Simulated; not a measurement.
Input:

CdCl₂:
```yaml
crystal:
  lattice:
    - [1.88333, 1.08734, 5.67032]
    - [-1.88333, 1.08734, 5.67032]
    - [0.00000, -2.17468, 5.67032]
  atoms:
    - { symbol: Cd, position: [0.00000, 0.00000, 0.00000] }
    - { symbol: Cl, position: [0.74988, 0.74988, 0.74988] }
    - { symbol: Cl, position: [0.25012, 0.25012, 0.25012] }
```

This is the LDA-relaxed structure.

Q: All from the unnamed program at the LDA level (PAW), unless another level is named. Predict the Born charges (a third of the trace).

A: Cd +2.27, Cl -1.14 e.

Q: Next, the Bader charges?

A: Cd +1.06, Cl -0.53 e.

Q: Give the electronic dielectric constant ε∞ (DFPT).

A: 3.94 (xx = yy), 3.32 (zz).

Space group R-3m. The first step of the workflow began from a Materials Project structure, measured or hypothetical; the Crystallography Open Database files this formula in space group No. 166, but the cells were not matched. Its standing as an ambient phase is unchecked. The LDA relaxation kept the symmetry of its start; its stability against distortions is not shown here. A crystal of weakly bound layers computed without a dispersion correction: the cell and the soft elastic constants depend strongly on that. Spin–orbit coupling is left out wherever it is not named.

Potentials: the later of the program's two PAW sets.
